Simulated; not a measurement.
## Ca started on a Ga site next to Ca started on a Ga site in zincblende GaSb, 64 atoms, charge 0

Computed with DFT, PBEsol, PAW, plane waves.

Command:

```sh
dft run in.yaml --threads 11 --pin off --max-ram 161500MiB --runs-dir r --events-out ev --progress --plain --backend cuda --devices 0, --max-vram 75GiB
```

The input less its lattice and atoms (starting moments on atoms near the defect: 2 μB in all):

```yaml
crystal:
  symmetry: { detect: false }
kpoints:
  mp_grid: { grid: [1, 1, 1], shift: [0.25, 0.25, 0.25] }
hamiltonian:
  xc: pbesol
magnetization:
  spin_polarized: true
scf:
  occupations: { method: fermi_dirac, width: 0.01 }
relax:
  f_tol: 0.03
  max_steps: 80
  escape_saddle: false
  adjacent_minimum: "off"
output:
  forces: true
  eigenvalues: true
  populations: true
  write_density: true
  write_potential: true
  elf: true
  volumetric_format: npy
```

Start:

```xyz
64
Lattice="12.2268 0.0000 0.0000 0.0000 12.2268 0.0000 0.0000 0.0000 12.2268" Properties=species:S:1:pos:R:3 pbc="T T T"
Ga    0.0016    0.0393    0.0010
Ga   12.2162    0.0443    6.1131
Ga   12.2151    6.1180   12.2224
Ga   12.1920    6.1196    6.1576
Ga    6.0925    0.0151    0.0221
Ga    6.1150   12.2139    6.0913
Ga    6.1367    6.1020    0.0329
Ga    3.0777    3.0684    0.0127
Ga    3.0472    9.1716   12.1961
Ga    3.0282    9.2093    6.0643
Ga    9.1573    3.0969   12.2145
Ga    9.2029    3.0739    6.0954
Ga    9.1616    9.1531    0.0217
Ga    9.1867    9.1740    6.1081
Ga    3.0315    0.0056    3.0856
Ga    3.0452    0.0209    9.1619
Ga    3.0705    6.1001    3.0572
Ga    3.0581    6.1511    9.1695
Ga    9.1488   12.2148    3.0591
Ga    9.1854    0.0135    9.1243
Ga    9.1629    6.1314    3.0234
Ga    9.1659    6.0918    9.1967
Ga   12.2088    3.0573    3.0376
Ga   12.2156    3.0226    9.1561
Ga    0.0073    9.1900    3.0429
Ga    0.0152    9.1648    9.1992
Ga    6.1050    3.0609    3.0504
Ga    6.1136    3.0375    9.1888
Ga    6.0997    9.1708    3.0640
Ga    6.1345    9.1918    9.1705
Ca    6.1548    6.0895    6.1554
Ca    3.0856    3.0361    6.0753
Sb    1.5415    1.5220    1.5653
Sb    1.4995    1.5290    7.6304
Sb    1.5141    7.6874    1.4989
Sb    1.5294    7.6251    7.6378
Sb    7.6450    1.5197    1.5156
Sb    7.6497    1.5465    7.6286
Sb    7.6469    7.6271    1.5320
Sb    7.6532    7.6722    7.6306
Sb    4.5836    4.6056    1.5114
Sb    4.5690    4.5864    7.6329
Sb    4.5624   10.7040    1.5352
Sb    4.5650   10.6669    7.6361
Sb   10.6762    4.5848    1.5538
Sb   10.7082    4.5761    7.6367
Sb   10.6759   10.7089    1.5165
Sb   10.7266   10.7077    7.6084
Sb    4.6062    1.5447    4.6167
Sb    4.5799    1.4911   10.7062
Sb    4.5700    7.6570    4.6047
Sb    4.5836    7.6569   10.6917
Sb   10.7206    1.5259    4.5933
Sb   10.7106    1.5333   10.6844
Sb   10.6921    7.6661    4.5843
Sb   10.7394    7.6383   10.6985
Sb    1.5186    4.5907    4.5903
Sb    1.5229    4.6180   10.6840
Sb    1.5103   10.7196    4.6249
Sb    1.4911   10.6900   10.6651
Sb    7.6467    4.5632    4.5988
Sb    7.6554    4.5784   10.7248
Sb    7.6269   10.7027    4.5993
Sb    7.6346   10.6913   10.6972
```

Steps:

```csv
step,energy less the first (eV),largest force component (eV/Å)
start,0.000,3.214
1,-2.176,1.244
2,-2.829,0.189
3,-2.960,0.280
4,-3.128,0.366
5,-3.349,0.311
6,-3.571,0.269
7,-3.767,0.251
8,-3.931,0.264
9,-4.067,0.269
10,-4.177,0.246
11,-4.256,0.138
12,-4.305,0.221
13,-4.346,0.119
14,-4.367,0.060
15,-4.377,0.082
16,-4.381,0.036
17,-4.382,0.013
18,-4.383,0.010
```

A structure on the way, about -4.07 eV from the start:

```
Ga Ca Sb
1.0
    12.22679    0.00000    0.00000
     0.00000   12.22679    0.00000
     0.00000    0.00000   12.22679
Ga Ca Sb
30 2 32
Direct
  0.00410 0.00468 0.00360
  0.00154 0.00174 0.50972
  0.99756 0.50621 0.00270
  0.99932 0.50818 0.49869
  0.50550 0.99752 0.00280
  0.50800 0.99955 0.49876
  0.50174 0.50245 0.99830
  0.25356 0.25395 0.00402
  0.25294 0.74756 0.99595
  0.25193 0.75511 0.49753
  0.74710 0.25373 0.99567
  0.75517 0.25204 0.49745
  0.75238 0.75310 0.99878
  0.74684 0.74715 0.50182
  0.26348 0.00555 0.24992
  0.26181 0.99256 0.76370
  0.25646 0.51758 0.24352
  0.25316 0.49386 0.74489
  0.75784 0.00443 0.25235
  0.75002 0.00290 0.74970
  0.75587 0.50604 0.24721
  0.74624 0.50835 0.74465
  0.00483 0.26400 0.25031
  0.99135 0.26350 0.76386
  0.00394 0.75883 0.25230
  0.00185 0.75083 0.74986
  0.51744 0.25764 0.24226
  0.49251 0.25382 0.74530
  0.50448 0.75531 0.24836
  0.50719 0.74732 0.74455
  0.45237 0.44913 0.51398
  0.18307 0.18150 0.44995
  0.12929 0.13003 0.12999
  0.11129 0.11288 0.66995
  0.12382 0.63291 0.12256
  0.12897 0.62777 0.62393
  0.63249 0.12424 0.12193
  0.62680 0.13005 0.62385
  0.62706 0.62797 0.12321
  0.61583 0.61686 0.61205
  0.37925 0.38026 0.12710
  0.30514 0.30637 0.64190
  0.37616 0.87347 0.12186
  0.37944 0.87694 0.62415
  0.87345 0.37667 0.12137
  0.87578 0.38065 0.62415
  0.87730 0.87803 0.12482
  0.87279 0.87358 0.62605
  0.40080 0.12848 0.36718
  0.38068 0.12599 0.88357
  0.37990 0.63557 0.37439
  0.37765 0.62357 0.86957
  0.88537 0.12997 0.37754
  0.87311 0.12568 0.87896
  0.87652 0.63273 0.37437
  0.87447 0.62657 0.87321
  0.12837 0.39963 0.36845
  0.12592 0.38134 0.88339
  0.13015 0.88569 0.37761
  0.12500 0.87351 0.87914
  0.63735 0.37980 0.37242
  0.62277 0.37832 0.86951
  0.63213 0.87640 0.37430
  0.62606 0.87509 0.87295
```

End:

```
Ga Ca Sb
1.0
    12.22679    0.00000    0.00000
     0.00000   12.22679    0.00000
     0.00000    0.00000   12.22679
Ga Ca Sb
30 2 32
Direct
  0.00426 0.00473 0.00391
  0.99980 0.00029 0.50958
  0.00114 0.50790 0.00441
  0.99958 0.50941 0.49987
  0.50742 0.00163 0.00440
  0.50893 0.00006 0.49988
  0.50077 0.50125 0.99642
  0.25620 0.25668 0.00560
  0.25321 0.74413 0.99276
  0.25581 0.75396 0.49999
  0.74365 0.25368 0.99277
  0.75346 0.25630 0.49999
  0.75271 0.75318 0.00143
  0.75469 0.75516 0.49739
  0.27010 0.99944 0.24573
  0.26186 0.99656 0.76287
  0.25742 0.51298 0.25359
  0.25377 0.48198 0.73423
  0.75680 0.00553 0.25097
  0.74984 0.00473 0.75191
  0.74874 0.50369 0.25226
  0.74960 0.50856 0.74847
  0.99896 0.27059 0.24570
  0.99610 0.26232 0.76286
  0.00505 0.75726 0.25096
  0.00428 0.75031 0.75190
  0.51251 0.25790 0.25360
  0.48153 0.25424 0.73422
  0.50323 0.74926 0.25222
  0.50810 0.75006 0.74845
  0.46319 0.46380 0.55631
  0.15012 0.15059 0.39729
  0.13019 0.13066 0.12932
  0.12715 0.12761 0.65567
  0.12908 0.63015 0.12686
  0.13033 0.62795 0.62492
  0.62967 0.12955 0.12687
  0.62749 0.13079 0.62493
  0.62572 0.62619 0.12321
  0.63023 0.63067 0.61836
  0.38063 0.38110 0.13127
  0.29444 0.29487 0.60209
  0.38080 0.86848 0.11858
  0.38116 0.87824 0.62670
  0.86798 0.38129 0.11859
  0.87778 0.38162 0.62670
  0.87836 0.87883 0.12571
  0.87571 0.87618 0.63024
  0.39041 0.12990 0.37812
  0.38174 0.12910 0.88284
  0.38486 0.62745 0.38453
  0.37583 0.61825 0.86337
  0.88137 0.13240 0.37691
  0.87551 0.12712 0.87853
  0.87721 0.63121 0.37215
  0.87680 0.62781 0.87647
  0.12943 0.39088 0.37812
  0.12861 0.38221 0.88284
  0.13190 0.88184 0.37691
  0.12665 0.87599 0.87854
  0.62690 0.38536 0.38459
  0.61778 0.37631 0.86338
  0.63074 0.87769 0.37216
  0.62732 0.87727 0.87648
```

Self-consistency was reached.

Time: 66 s of wall time on one NVIDIA H100 with 11 processor threads, on a host shared with other runs; peak host memory 2 GiB.

How much energy did the relaxation gain, and which atom moved most?

4.38 eV in 18 steps, from a start with small random displacements; atom 32 (Ca) moved 2.12 Å, the median atom 0.11 Å (drift of the whole cell removed).

The moment started at 2 μB and ended at 0.0 μB; no other spin state is shown. The program warned that the state may not be the lowest. The one k point has no symmetry partners, which can distort the end along one axis.
